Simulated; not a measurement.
**From formation energies to a reaction energy: GaSeS2**

Level of theory: DFT PBE, scalar-relativistic, plane waves, PAW. All cells share a 420 eV cutoff and Γ-centred k meshes spaced at most about 0.3 Å⁻¹ (about 0.25 or finer for metals, 2π included). No spin polarisation.

Energies over the elements count from the elements' standard structures at the same level, with no fitted energy shifts.

These are static total energies at zero pressure. Weakly bound directions are ill-defined at this level, which has no dispersion term (GaSeS2 P4/mmm). In GaSeS2 P4/mmm an odd number of electrons in the primitive cell allows no gap without spin; a larger cell or a magnetic state could open one. The reference forms of S and Se are held partly by dispersion forces, which this level lacks.

A trial structure of GaSeS2 (reached from: ErIn2Sn type (P4/mmm); relaxed: space group P4/mmm (No. 123), a = 3.535 Å, c = 7.428 Å) has a formation energy of 0.176 eV/atom. At its composition the lowest mixture among the elements and 6 reference phases computed alike (others may be missing) consists of these:

```tsv
phase	source	ΔE_f (eV/atom)
Se (solid)	element	0.000
S (solid)	element	-0.001
Ga2S3 (Cc)	COD	-0.671
```

The lowest database cell of S (-0.001) lies slightly below the reference, hence the non-zero entry.

Question: Write the balanced decomposition and find its energy per atom, per formula unit and per mole of formula units.

Answer: Balancing Ga, Se and S gives 2 GaSeS2 → 2 Se + S + Ga2S3. The left side holds 8 atoms, and the products take 2/8 (Se), 1/8 (S) and 5/8 (Ga2S3) of them. The mixture therefore lies at 2/8 × (0.000) + 1/8 × (-0.001) + 5/8 × (-0.671) = -0.420 eV/atom. The reaction energy is -0.420 − (0.176) = -0.596 eV/atom. Times 4 atoms that is -2.384 eV per GaSeS2, and times 96.485 it is -230 kJ per mole of GaSeS2. Decomposition is downhill, so the trial structure is unstable against this mixture.
